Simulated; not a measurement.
The slice is one period of a {100} plane through atoms; its size isn't given.

Calculation: r2SCAN (plane waves to 500 eV, PAW, scalar-relativistic). These are valence fields of a PAW run, semicore shells included where kept as valence: close to a nucleus they are smooth pseudo fields.

```
|@@%#+-             -+#%@|
|@%%*=:             :=*%%|
|##*+-.      .      .-+*#|
|*+=-..  .........  ..-=+|
|--:.. ....:::::.... ..:-|
|.    ...:::::::::...    |
|     ..:::-----:::..    |
|    ..::---===---::..   |
|    ..::-===+===-::..   |
|    .::--=+++++=--::.   |
|    .::-==+***+==-::.   |
|   ..::-=++***++=-::..  |
|    .::-==+***+==-::.   |
|    .::--=+++++=--::.   |
|    ..::-===+===-::..   |
|    ..::---===---::..   |
|     ..:::-----:::..    |
|.    ...:::::::::...    |
|--:.. ....:::::.... ..:-|
|*+=-..  .........  ..-=+|
|##*+-.      .      .-+*#|
|@%%*=:             :=*%%|
|@@%#+-             -+#%@|
|@@@#*-.           .-*#@@|
```
Scale: ten equal steps from -1.20 (start of ' ') to 0.98 (end of '@'), in the order ' .:-=+*#%@'. Values: log₁₀ of the valence density in e/Å³. The map has 24 points along u (one character each, u = 0 at the left) and 24 along v (v = 0 in the bottom row). The scale is logarithmic, as a density can span decades between atoms and voids.

```
|xxxxxxxx**..          ......          ..**xxxxxx|
|xxxxxx%%--        ..::::::::::..        --%%xxxx|
|xxxx%%==..      ..--==++++++==--..      ..==%%xx|
|##**--..      ..--**##%%%%%%##**--..      ..--**|
|....          --##%%@@@@@@@@@@%%##--          ..|
|            --##@@@@@@@@@@@@@@@@@@##--          |
|        ..--##@@@@@@@@@@@@@@@@@@@@@@##--..      |
|      ..--##@@@@@@@@@@@@@@@@@@@@@@@@@@##--..    |
|    ..--**%%@@@@@@@@@@xxxxxx@@@@@@@@@@%%**--..  |
|    ::==##@@@@@@@@@@xxxxxxxxxx@@@@@@@@@@##==::  |
|  ..::++%%@@@@@@@@xxxxxxxxxxxxxx@@@@@@@@%%++::..|
|  ..::++%%@@@@@@@@xxxxxxxxxxxxxx@@@@@@@@%%++::..|
|  ..::++%%@@@@@@@@xxxxxxxxxxxxxx@@@@@@@@%%++::..|
|    ::==##@@@@@@@@@@xxxxxxxxxx@@@@@@@@@@##==::  |
|    ..--**%%@@@@@@@@@@xxxxxx@@@@@@@@@@%%**--..  |
|      ..--##@@@@@@@@@@@@@@@@@@@@@@@@@@##--..    |
|        ..--##@@@@@@@@@@@@@@@@@@@@@@##--..      |
|            --##@@@@@@@@@@@@@@@@@@##--          |
|....          --##%%@@@@@@@@@@%%##--          ..|
|##**--..      ..--**##%%%%%%##**--..      ..--**|
|xxxx%%==..      ..--==++++++==--..      ..==%%xx|
|xxxxxx%%--        ..::::::::::..        --%%xxxx|
|xxxxxxxx**..          ......          ..**xxxxxx|
|xxxxxxxx##..                          ..##xxxxxx|
```
Scale: ten equal steps from 0.01 (start of ' ') to 1.00 (end of '@'), in the order ' .:-=+*#%@'. Values: electron localisation function (ELF). The map has 24 points along u (two characters each, u = 0 at the left) and 24 along v (v = 0 in the bottom row). Points within 0.4 Å of a nucleus are blanked (x), as the pseudised field means little there.

### Question
Which relaxed crystal do these maps come from?
A. LiH (rock salt)
B. ZrC (rock salt)
C. hypothetical BeTe (rock salt)

### Answer
A, LiH (rock salt). Atoms on the slice: H at (0.50, 0.50); Li at (0.00, 0.00)

All were relaxed with their symmetry unable to fall. BeTe was placed on the rocksalt prototype; in this space group it isn't among the measured cells at hand, so it is a hypothetical phase, unless it forms under other conditions; the measured ambient cells at hand have space group No. 216. Spin-orbit coupling is left out. ZrC is run without spin polarisation.
